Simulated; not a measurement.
# Property card for AlAs

AlAs:
```xyz
4
Lattice="4.0418 0.0000 0.0000 -2.0209 3.5003 0.0000 0.0000 0.0000 6.6423" Properties=species:S:1:pos:R:3 pbc="T T T"
Al     0.0000     2.3335     0.0048
Al     2.0209     1.1668     3.3260
As     0.0000     2.3335     2.4927
As     2.0209     1.1668     5.8139
```

Space group P6_3mc (No. 186), wurtzite; conventional cell a = b = 4.042 Å, c = 6.642 Å, α = β = 90.00°, γ = 120.00°.

Method: the unnamed program at the PBE level (PAW). The cell and atoms are relaxed at this level. Other levels are named where they apply.

Cell and energy:

| Quantity | Value |
|---|---|
| Volume per atom | 23.49 Å³ |
| Density | 3.60 g/cm³ |
| Formation energy from the elements (no fitted shifts) | -0.48 eV/atom |

Electronic structure:

| Property | Result |
|---|---|
| Band gap | 1.69 eV (smallest direct gap 1.70 eV) |
| Valence-band maximum | at Γ |
| Conduction-band minimum | on the L–M line, 26 % of the way from L (6 equivalent valleys) |
| Electron effective mass | 0.19, 0.23, 2.7 mₑ (principal values) |
| Hole effective mass, band 1 of 2 at the edge | 1.4 along x, 1.2 along z (mₑ) |
| Hole effective mass, band 2 of 2 at the edge | 0.11 along x, 1.2 along z (mₑ) |

Mechanics:

| Quantity | Value |
|---|---|
| Bulk modulus (Birch–Murnaghan fit) | 670 kbar |
| Pressure derivative B′ | 4.3 |

The first step of the workflow began from a Materials Project structure, measured or hypothetical; the Crystallography Open Database copy checked does not list it. It is not the phase usual at ambient conditions (space group No. 216). Symmetry was held in the PBE relaxation; its stability against distortions is not shown here. The references are the lowest solids computed at this level, not always the standard phases. Spin–orbit coupling is left out wherever it is not named.

Potentials: the later of the program's two PAW sets.
